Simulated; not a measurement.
# InSe at a changed volume — In-115 NMR of the central transition

Cell: a structure deposited in the COD, relaxed with PBE at fixed cell and then changed (volume scaled by 1.02, ions relaxed).

```cif
data_InSe
_symmetry_space_group_name_H-M 'P6_3/mmc'
_symmetry_Int_Tables_number 194
_cell_length_a 4.0768
_cell_length_b 4.0768
_cell_length_c 17.0421
_cell_angle_alpha 90.000
_cell_angle_beta 90.000
_cell_angle_gamma 120.000
loop_
_atom_site_label
_atom_site_type_symbol
_atom_site_symmetry_multiplicity
_atom_site_Wyckoff_symbol
_atom_site_fract_x
_atom_site_fract_y
_atom_site_fract_z
In In 4 f 0.3333 0.6667 0.1676
Se Se 4 f 0.3333 0.6667 0.5933
```

One atom of each set is listed.

Method: Kohn–Sham DFT, PBE, plane waves and PAW, scalar-relativistic, 420 eV cutoff, Γ-centred 13×13×3 k-points, Fermi–Dirac smearing 0.05 eV.

In-115 has I = 9/2 and Q = 772.0 mb (Pyykkö 2018); at 14.1 T its Larmor frequency is ν₀ = 132.3 MHz (from the bare nuclear moment; shielding lowers the observed one by a per cent or two). Only the quadrupole interaction is simulated: positions count from each site's isotropic chemical shift, and shift anisotropy, dipolar and J coupling are left out.

**Question.** Give C_Q, η, the quadrupolar product P_Q = |C_Q|(1 + η²/3)^½, the second-order isotropic shift and the breadth of the pattern (static powder) for each In site.

**Answer.** 

```csv
site,first shell,C_Q (MHz),η,P_Q (MHz),δ_QIS (ppm),breadth (kHz)
In,3 Se at 2.67 Å; also 1 In at 2.81 Å,-198,0.00,198,-3112,2145
```

δ_QIS = −(ν_Q²/30ν₀²)[I(I+1) − 3/4](1 + η²/3) × 10⁶ ppm with ν_Q = 3|C_Q|/[2I(2I−1)]; it falls as 1/B₀² in ppm, and the breadth as 1/B₀ in kHz.

An axis of threefold or higher order runs through In, so V_zz lies along it and η is zero.

Without spin–orbit coupling (the program notes it for In) the gradients can shift by some per cent, and by up to a factor of two, as the program warns. With a gap of 0.3 eV under a smearing of 0.05 eV the band edges are partly filled, so small gradients can hang on the smearing and the k-mesh.

Run time: the run behind this (8 atoms in its input) needed 67 s (wall time) on one thread of Intel Xeon 6975P-C (Granite Rapids), with a peak memory of 0.95 GiB. Command: `dft run input.yaml --threads 1 --pin off --max-ram 3072MiB --backend cpu --events-out ev --progress --plain --runs-dir out`. The host was shared with other jobs. The program was a development build.
